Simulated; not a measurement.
PaSb in the NiAs-type structure

Computed with an electronic-structure code (plane waves, PAW, 420 eV cutoff): PBE, scalar-relativistic, collinear spin, Γ-centred 10×10×6 mesh, 0.05 eV Gaussian smearing. The datasets are the program's generated set soft_2.

```xyz
4
Lattice="4.3829 0.0000 0.0000 -2.1915 3.7957 0.0000 0.0000 0.0000 7.2844" Properties=species:S:1:pos:R:3 pbc="T T T"
Pa    0.0000    0.0000    0.0000
Pa    0.0000    0.0000    3.6422
Sb    0.0000    2.5305    1.8211
Sb    2.1915    1.2652    5.4633
```

This is a trial structure: such lanthanide and actinide compounds mostly take the rock-salt structure.

The geometry is fixed. Moments are started on Pa in several ways. Signs follow the order of those atoms. q is the propagation vector of an order in a doubled cell, in units of this cell's reciprocal vectors; doubled cells take an equivalent mesh or are counted from a ferromagnetic run in the same cell, unless said otherwise. Energies count from the first row, the state in which the cell was relaxed.

The starts:
- ferromagnetic
- no spin polarisation
- antiferromagnetic in the cell, signs +-
- antiparallel, q = (0, 0, 1/2), signs ++--
- antiparallel, q = (0, 1/2, 0), signs ++--

Q: Which start ends lowest, and how far above it lies the solution without spin polarisation?

A: No start ends more than 0.5 meV/atom under the solution without spin polarisation, so no stable magnetic order is resolved.

```tsv
start	largest typed moment (μB)	ΔE (meV/atom)	gap on the mesh (eV)	P (GPa)	final spin moments (μB)
ferromagnetic	0.19*	0.0	metal	0.1	Pa 0.18
no spin polarisation	0.00	0.4	metal	0.0	none
antiferromagnetic in the cell, signs +-	2.00	0.0	metal	0.1	Pa 0.18
antiparallel, q = (0, 0, 1/2), signs ++--	2.00	0.4	metal	0.0	none
antiparallel, q = (0, 1/2, 0), signs ++--	2.00	0.1	metal	0.1	Pa 0.25, -0.25
```

A star marks runs that didn't start from the typed moments alone: the program put its own moment for the open shell in their place.

The moments vanished in: antiparallel, q = (0, 0, 1/2), signs ++--.

These starts lost their opposed signs and ended with parallel moments: antiferromagnetic in the cell, signs +-.

Only orders that fit these small cells were tried, so the real crystal's order may be another.

Scalar-relativistic only: spin–orbit splittings of the heavy atoms' levels are missing. Site moments are of spin, integrated over atomic spheres.

The open shells may stand above their lowest state.

Run times: 7 of the runs behind this (inputs of 4 to 8 atoms) needed 11 s to 3.7 min of wall time each (median 2.2 min), on 2 threads of Intel Xeon Platinum 8488C (Sapphire Rapids). Of these: PBE fixed-volume relaxation (4 atoms), 65 s; PBE single point (5 runs, 4 to 8 atoms), 11 s to 3.7 min each. Launch command: `dft run input.yaml --threads 2 --pin off --max-ram 3072MiB --backend cpu --events-out ev --progress --plain --runs-dir out`. The times give a sense of scale, and aren't a controlled comparison. The hosts were shared, and the program was a development build.
